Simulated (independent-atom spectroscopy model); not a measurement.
DyGe₂Pd: X-ray fluorescence

Material: DyGe₂Pd, density 8.962 g/cm³ (from a DFT-relaxed cell). Calculated with the Sherman equation for a thick sample under monochromatic light: primary fluorescence only, ideal detector. Only a fixed set of main lines is modelled (Kα, Kβ; from Sc Lℓ, Lη, Lα, Lβ1-4,6,15, Lγ1-3; from Gd Mα and Mβ, which are rough), and Siegbahn partners within 80 eV are merged at their weighted mean. Lines under 1 keV or 0.3 % are left out.

Conditions: 17.479 keV photons, incidence 45°, take-off 45° from the surface.

```tsv
energy (keV)	assignment	relative intensity	depth (μm)
5.743	Dy Lℓ	0.48	2.3
6.491	Dy Lα1,2	14.6	2.9
7.204	Dy Lβ4	2.3	3.6
7.248	Dy Lβ1	11.3	3.7
7.370	Dy Lβ3	3.3	3.8
7.636	Dy Lβ2,15	3.4	4.1
8.426	Dy Lγ1	1.8	3.4
8.737	Dy Lγ2,3	1.2	3.1
9.876	Ge Kα1,2	100.0	3.7
10.980	Ge Kβ1,3	17.5	4.5
11.101	Ge Kβ2	0.39	4.6
```

The depth is the 1/e sampling depth of each line in this geometry.

No peak is listed for Pd: its lines are not excited, lie outside the range or fall under the cut.
